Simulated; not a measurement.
Input file for the unnamed code:

Unnamed-code input:
```yaml
crystal:
  lattice:
    - [4.6914677993, 0.0, 0.0]
    - [-2.3457338996, 4.0629302952, 0.0]
    - [0.0, 0.0, 7.6475035785]
  atoms:
    - { symbol: Ag, position: [0.3333333333, 0.6666666667, 0.0018883666] }
    - { symbol: Ag, position: [0.6666666667, 0.3333333333, 0.5018883666] }
    - { symbol: I, position: [0.3333333333, 0.6666666667, 0.3780116334] }
    - { symbol: I, position: [0.6666666667, 0.3333333333, 0.8780116334] }
kpoints:
  mp_grid: { grid: [7, 7, 4] }
basis: { xc_grid: 2 }
hamiltonian:
  xc: pbe
  pseudopotentials: { kind: paw }
scf:
  occupations: { method: gaussian, width: 0.01 }
relax:
  f_tol: 0.01
  max_steps: 60
  cell: { stress_tol: 0.004 }
output: { eigenvalues: true }
```

Output (shortened):

```
Relaxation: its limit of steps is 60 (relax.max_steps)
Pseudopotentials: kind: paw
Pseudopotential: Ag, paw, valence charge 19
Pseudopotential: I, paw, valence charge 17
Functional definition: PBE
Crystal: 4 atoms, lattice volume = 145.770 Å³
Basis set: ecut = 420 eV, 2851 PW (Γ), exchange–correlation on 64×64×108 points (8 copies of the dense FFT grid, shifted against one another)
Bands: 44, of which v1, the nominal top of the filled ones, is band 36 counted from 1 (35 counted from 0)
Symmetry: 12 space group operations
Space group: P63mc (ITA 186), of the structure as read, at distance tolerance 5.3e-5 Å
k-points: 24 of 196 (time reversal used)
Initial wavefunctions: pseudopotential atomic-orbital guess
Eigensolver: davidson
Functional: x = pbe(κ = 0.804, μ = 0.2195149727645171), c = pbe(β = 0.06672455060314922)
all-band conjugate gradients solve this SCF's bands
SCF 1 converged in 8 iterations: F = -30208.011087 eV  dr2 = 5.20e-9
relax step   1: F+E_penalty+E_count = -30208.01108664 eV  Δ(F+E_penalty+E_count) = +0.000e0 eV  max|allowed force component| = 5.203e-3 eV/Å  Δτ_max = 0.0000 Å  P = -0.018 GPa  Ω = 145.770 Å³  (8 SCF iters, dr2 threshold 1.00e-7 eV, accepted)
density extrapolation: transplant  |δρ|_rms = 1.797e-2 e/Å³  SAD shift = 6.247e-3 e/Å³
Crystal: 4 atoms, lattice volume = 145.667 Å³
Basis set: ecut = 420 eV, 2827 PW (Γ), exchange–correlation on 64×64×108 points (8 copies of the dense FFT grid, shifted against one another)
Initial density: handed on by an earlier stage of this run
Initial wavefunctions: those handed on with the density
SCF 2 converged in 5 iterations: F = -30208.011157 eV  dr2 = 1.53e-9
relax step   2: F+E_penalty+E_count = -30208.01115715 eV  Δ(F+E_penalty+E_count) = -7.051e-5 eV  max|allowed force component| = 3.407e-3 eV/Å  Δτ_max = 0.0017 Å  P = +0.000 GPa  Ω = 145.667 Å³  energy of the carried Pulay correction = +1.923e-5 eV  (5 SCF …
density extrapolation: transplant  |δρ|_rms = 1.797e-2 e/Å³  SAD shift = 1.081e-2 e/Å³
Crystal: 4 atoms, lattice volume = 145.655 Å³
Basis set: ecut = 420 eV, 2839 PW (Γ), exchange–correlation on 64×64×108 points (8 copies of the dense FFT grid, shifted against one another)
SCF 3 converged in 7 iterations: F = -30208.011191 eV  dr2 = 1.13e-10
relax step   3: F+E_penalty+E_count = -30208.01119083 eV  Δ(F+E_penalty+E_count) = -3.368e-5 eV  max|allowed force component| = 5.421e-5 eV/Å  Δτ_max = 0.0030 Å  P = +0.001 GPa  Ω = 145.655 Å³  energy of the carried Pulay correction = +2.147e-5 eV  (7 SCF …
Crystal: 4 atoms, lattice volume = 145.655 Å³
Initial wavefunctions: pseudopotential atomic-orbital guess (no wavefunctions were taken with the density)
SCF 4 converged in 8 iterations: F = -30208.011165 eV  dr2 = 1.76e-13
relax step   4: F+E_penalty+E_count = -30208.01116527 eV  Δ(F+E_penalty+E_count) = +2.556e-5 eV  max|allowed force component| = 3.794e-5 eV/Å  Δτ_max = 0.0000 Å  P = +0.001 GPa  Ω = 145.655 Å³  stress off target by 2.20e-3 GPa  SCF on the basis re-selected at …
SCF converged after 8 iterations
Free energy (F): -30208.011165 eV
Harris-Foulkes:  -30208.011165 eV  (|F-HF|=7.28e-12)
Internal energy: -30208.011165 eV  (E = F + TS)
E sigma→0 (E₀):  -30208.011165 eV
Fermi energy:    6.608530 eV
--- Per-component energies (eV) ---
  E_band       = -1605.939482
  E_kinetic    = 1432.459277
  E_local      = -11309.002349  (includes V_loc(G=0)·N_el)
  E_nonlocal   = -15.880291
  E_hartree    = 5336.745516
  E_xc         = -622.163943
  E_vxc        = -721.886808  (∫ρ·V_xc dr)
  E_paw        = -17442.313299  (= ΣΔE_a)
  E_vpaw       = -1665.120837  (= ΣTr[D̂ρ^β])
  E_aug_tail   = 0.000534  (compensation charges beyond the density's cutoff)
  E_ewald      = -7587.856610
  E_smearing   =  0.000000  (= −TS)
  E_closure    =  0.000000  (closes the sum)
  Σ components = -30208.011165   (vs F -30208.011165, Δ=0.00e0)
--- Forces (eV/Å), atoms counted from 1 ---
  atom   1  Ag     0.00000000     0.00000000    -0.00003796
  atom   2  Ag     0.00000000     0.00000000    -0.00003796
  atom   3  I      0.00000000     0.00000000     0.00003793
  atom   4  I      0.00000000     0.00000000     0.00003793
  max |Σ_I F_I| component: 4.46e-8 eV/Å
--- Stress (GPa, compression-positive) ---
        0.001092       0.000000       0.000000
        0.000000       0.001092       0.000000
        0.000000       0.000000       0.002195
  P = ⅓ Tr σ = 0.0015 GPa (0.015 kbar)
  The stress holds the Pulay correction. Without it, at fixed plane waves, as pw.x and ABINIT print it: P = -0.0284 GPa
  The stress includes an estimate of the error left by incomplete SCF convergence (largest component  0.0000 GPa; it does not cover the PAW one-centre terms).
--- Band table (eV; the first three rows and the last of 24) ---
  k-point 0: bands = ["-84.3943", "-84.3943", "-47.9119", "-47.9119", "-47.9119", "-47.9119", "-47.9119", "-47.9118", "-38.6868", "-38.6866", "-38.6858", "-38.6858", "-38.6858", "-38.6858", "-38.6836", "-38.6836", "-38.6836", "-38.6836", "-6.5584", "-6.3126", …
  k-point 1: bands = ["-84.3943", "-84.3943", "-47.9120", "-47.9120", "-47.9119", "-47.9119", "-47.9119", "-47.9118", "-38.6868", "-38.6866", "-38.6858", "-38.6858", "-38.6858", "-38.6858", "-38.6836", "-38.6836", "-38.6836", "-38.6836", "-6.5236", "-6.3499", …
  k-point 2: bands = ["-84.3943", "-84.3943", "-47.9119", "-47.9119", "-47.9119", "-47.9119", "-47.9118", "-47.9118", "-38.6867", "-38.6867", "-38.6858", "-38.6858", "-38.6858", "-38.6858", "-38.6836", "-38.6836", "-38.6836", "-38.6836", "-6.4380", "-6.4380", …
  k-point 23: bands = ["-84.3943", "-84.3943", "-47.9120", "-47.9120", "-47.9120", "-47.9120", "-47.9118", "-47.9118", "-38.6867", "-38.6867", "-38.6859", "-38.6859", "-38.6858", "-38.6858", "-38.6836", "-38.6836", "-38.6836", "-38.6836", "-6.2578", …
  band table: 44 of 44 bands, residual norms ≤ 1.0e-3 eV
--- Relaxed structure (3 steps of the walk, 3 accepted, 1 SCFs on fresh bases) ---
  F+E_penalty+E_count = -30208.01116527 eV   max|allowed force component| = 3.794e-5 eV/Å   (the final SCF, on the basis selected at the relaxed cell)
to start a new deck from the relaxed geometry:
  cell:  # Å, volume = 145.6548 Å³
    - [4.685144411954204, -2.8828586869075343e-11, 0.0]
    - [-2.342572205952136, 4.05745408116546, 0.0]
    - [0.0, 0.0, 7.66210475617484]
  atoms:
    - { symbol: Ag, position: [0.3333333333333333, 0.6666666666666666, 0.0025146187974727104] }
    - { symbol: Ag, position: [0.6666666666666667, 0.33333333333333326, 0.5025146187974728] }
    - { symbol: I, position: [0.3333333333333333, 0.6666666666666666, 0.37738538120252735] }
    - { symbol: I, position: [0.6666666666666667, 0.33333333333333326, 0.8773853812025273] }
```

Cost: around 60 core-seconds (rough) on shared cores.

Space group P6_3mc (wurtzite). The cell was relaxed with PBE under the symmetry of its start. The run is not spin-polarised. Spin–orbit coupling is left out wherever it is not named.

Potentials: the later of the program's two PAW sets.

The unnamed code is a plane-wave DFT program.
